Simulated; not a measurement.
Simulated powder pattern, Cu Kα, λ = 1.54184 Å (kinematic, ideal powder, no thermal factors, no anomalous dispersion; the 30 strongest lines at most, above 1 %, up to 2θ = 90°):

| 2θ (°) | d (Å) | I/Imax (%) |
|---|---|---|
| 30.50 | 2.931 | 100 |
| 43.67 | 2.073 | 90 |
| 54.20 | 1.692 | 25 |
| 63.47 | 1.466 | 14 |
| 72.04 | 1.311 | 31 |
| 80.22 | 1.197 | 28 |

The pattern belongs to a structure relaxed with DFT-r²SCAN with PAW potentials.

Question: Which compound is it?
A. BeAg, CsCl type
B. BeS, rock salt
C. Be, bcc (W type)
D. GaSb, CsCl type

Answer: A, BeAg, CsCl type

Question: Give the lattice parameters.

Answer: a = 2.931 Å.

Space group Pm-3m (CsCl type). The start of the workflow was typed in or built on a structure type; neither database checked (COD, Materials Project) lists it. Its standing as an ambient phase is unchecked. The cell was relaxed with r²SCAN under the symmetry of its start; its stability against distortions is not shown here. The run is not spin-polarised. Its formation energy is positive at this level, so the cell may be metastable or incomplete.

Potentials: the earlier of the program's two PAW sets.
